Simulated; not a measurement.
FeCo:
```xyz
2
Lattice="2.8386 0.0000 0.0000 0.0000 2.8386 0.0000 0.0000 0.0000 2.8386" Properties=species:S:1:pos:R:3 pbc="T T T"
Fe     0.0000     0.0000     0.0000
Co     1.4193     1.4193     1.4193
```
The run is spin-polarised; directions of the spins, atom by atom: ↑ ↑.

Relaxed with r²SCAN.

Task: Give the Bader charges and basin volumes of the independent atoms, DFT-r²SCAN with PAW potentials.

Result: 

| atom | Bader charge (e) | Bader volume (Å³) |
|---|---|---|
| Fe1 | +0.27 | 10.9 |
| Co2 | -0.27 | 11.9 |

Space group Pm-3m (CsCl type). The cell was relaxed with r²SCAN under the symmetry of its start. Magnetic state: ferromagnetic, chosen from 5 collinear starts compared on coarse meshes (ties went to the first, and starts can fall back to one state), not a proven ground state. Textbook magnetic order: ferromagnetic. Other orbital occupations within this spin state were not tried.

Potentials: the earlier of the program's two PAW sets. The files were generated under PBE; for other functionals the program regenerates the frozen cores, and for LDA and PBEsol the local potential too.
